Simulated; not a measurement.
TiO2:
Space group Pnma (No. 62); a = 5.975 Å, b = 3.771 Å, c = 9.045 Å, α = 90.00°, β = 90.00°, γ = 90.00°

| atom | site | symmetry | x | y | z |
|---|---|---|---|---|---|
| Ti | 4c | .m. | 0.0053 | 0.7500 | 0.3640 |
| O | 4c | .m. | 0.0325 | 0.2500 | 0.4174 |
| O | 4c | .m. | 0.2479 | 0.2500 | 0.7407 |

Relaxed with PBE. PBE in a plane-wave PAW code gives a gap of 2.95 eV.

Task: What gap does HSE06 give on the same cell (PAW)?

Result: 4.53 eV, 1.58 eV more. The hybrid was solved on a coarser mesh and at special points; its gap is the smallest among all of these.

```
k  v1 PBE  c1 PBE    v1 HSE06    c1 HSE06
-  ------  ------  ----------  ----------
Γ   -0.24    2.95       -0.25        4.53
X   -0.40    3.47       -0.46        5.10
Z   -0.22    3.01  (withheld)  (withheld)
U   -0.42    3.40  (withheld)  (withheld)
Y   -0.16    3.51  (withheld)  (withheld)
S   -0.42    3.73       -0.44        5.39
T   -0.04    3.22       -0.04        4.80
R   -0.26    3.68  (withheld)  (withheld)
```

Task: Top valence (v1) and lowest conduction level (c1) in eV from each method's valence maximum (which need not be a listed point): supply the withheld HSE06 values.

Result: 
- Z, v1 HSE06: -0.23
- Z, c1 HSE06: 4.60
- R, v1 HSE06: -0.28
- R, c1 HSE06: 5.33
- Y, v1 HSE06: -0.15
- Y, c1 HSE06: 5.07
- U, v1 HSE06: -0.48
- U, c1 HSE06: 5.04

Cost on shared cores: the PBE run (SCF on a 5×7×3 mesh, then bands and DOS) around 4 core-minutes (rough), the HSE06 run (SCF on 3×4×2, then a few points) about 11 core-minutes (a rough figure); the tasks are unlike.

The first step of the workflow began from a Materials Project structure, measured or hypothetical; the Crystallography Open Database files this formula in space group No. 62, but the cells were not matched. It is not the phase usual at ambient conditions (space group No. 61, 136, 141). The cell was relaxed with PBE under the symmetry of its start; phonons on a q-mesh show no instability. No spin polarisation was allowed.

Potentials: the later of the program's two PAW sets.
